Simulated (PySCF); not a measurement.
## Data sheet of C5H4F2O (SMILES O=C1C=C(F)C[C@H]1F)

**Molecular properties.** Dipole moment: 3.57 D (M06-2X/def2-TZVP, PySCF) [1]. Dipole moment: 3.52 D (PBE/def2-TZVP, PySCF) [1]. Highest occupied level: -9.20 eV (M06-2X/def2-TZVP, PySCF) [1]. Highest occupied level: -5.93 eV (PBE/def2-TZVP, PySCF) [1]. Orbital gap: 8.50 eV (M06-2X/def2-TZVP, PySCF) [1]. Orbital gap: 3.33 eV (PBE/def2-TZVP, PySCF) [1].

[1] gas phase, geometry ωB97X-D3(BJ)/def2-SVP.

Each value carries the errors of the level beside it; levels differ from row to row.
